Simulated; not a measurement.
## Convex hull of Mn–Sb

Level of theory: DFT PBE, scalar-relativistic, plane waves, PAW. All cells share a 420 eV cutoff and Γ-centred k meshes spaced at most about 0.3 Å⁻¹ (about 0.25 or finer for metals, 2π included). Spin is collinear.

Energies over the elements count from the elements' standard structures at the same level, with no fitted energy shifts.

These are static total energies at zero pressure. For metals, differences of a few meV/atom aren't resolved. These runs have no spin–orbit coupling, which can matter for Sb. Another magnetic order may lie lower.

Database cells and invented structures were relaxed alike (other known phases may be missing); the table has the lowest at each composition. The lowest database cell of Sb (-0.002) lies slightly below the reference, and the hull starts from that value.

```tsv
phase	lowest structure	reached from	V (Å³/atom)	ΔE_f (eV/atom)	above hull (eV/atom)	gap on mesh (eV)	sum of site moments (μB/atom)
Mn3Sb	P4/mmm (No. 123)	a cell as deposited in COD	14.6	0.114	0.114	0.00	0.51
Mn2Sb	P4/nmm (No. 129)	a Materials Project cell	16.5	0.057	0.058	0.00	0.41
MnSb	P6_3/mmc (No. 194)	a cell as deposited in COD	20.3	0.000	0.001	0.00	1.57
MnSb2	Pn-3m (No. 224)	cuprite type (Pn-3m)	29.0	0.667	0.668	0.00	0.49
MnSb3	Fm-3m (No. 225)	BiF3 (D0_3) type (Fm-3m)	24.7	0.447	0.448	0.00	1.01
```

No compound lies below the elements; the nearest is MnSb at 0.000 eV/atom. Within 10 meV/atom of the hull, too near to call: MnSb.

Mn2Sb in this cell would release 58 meV/atom by parting into 66.7 % Mn + 33.3 % Sb (shares of atoms). It is a compound on record, and a margin this small is within the functional's error. Mn3Sb in this cell would release 114 meV/atom by parting into 75.0 % Mn + 25.0 % Sb (shares of atoms). MnSb3 in this cell would release 0.45 eV/atom by parting into 25.0 % Mn + 75.0 % Sb (shares of atoms). Some structure types and database cells were kept out of the candidates from the start, so a known form may be missing.
